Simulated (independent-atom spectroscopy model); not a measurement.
# X-ray reflectivity of InP / Si

Calculated: specular X-ray reflectivity by Parratt recursion with Névot-Croce roughness and Henke factors; no beam divergence or background; θ is the grazing angle of incidence, not 2θ. Photon energy 8047.8 eV; layers from the top.

| layer | density (g/cm³) | thickness (nm) | roughness of its top (nm) |
| --- | --- | --- | --- |
| InP | 4.57 | 5.89 | 0.55 |
| Si | 2.33 | substrate | 0.53 |

(θ (°), log₁₀ R): (0.100, -0.03), (0.150, -0.05), (0.200, -0.08), (0.250, -0.48), (0.300, -0.77), (0.350, -1.01), (0.400, -1.24), (0.450, -1.47), (0.500, -1.71), (0.550, -1.96), (0.600, -2.24), (0.650, -2.55), (0.700, -2.89), (0.750, -3.24), (0.800, -3.53), (0.850, -3.62), (0.900, -3.56), (0.950, -3.49), (1.000, -3.46), (1.050, -3.47), (1.100, -3.51), (1.150, -3.59), (1.200, -3.70), (1.250, -3.84), (1.300, -4.02), (1.350, -4.23), (1.400, -4.49), (1.450, -4.78), (1.500, -5.06), (1.550, -5.21), (1.600, -5.17), (1.650, -5.07), (1.700, -4.99), (1.750, -4.95), (1.800, -4.96), (1.850, -5.00), (1.900, -5.07), (1.950, -5.18), (2.000, -5.32), (2.050, -5.50), (2.100, -5.73), (2.150, -5.99), (2.200, -6.30), (2.250, -6.59), (2.300, -6.70), (2.350, -6.62), (2.400, -6.51), (2.450, -6.43), (2.500, -6.40), (2.550, -6.41)

The reflectivity stays below one half from 0.25° on. Away from its ends the grid shows 3 minima deeper than 0.02 in log₁₀ R, and log₁₀ R is -6.4 at 2.55°.
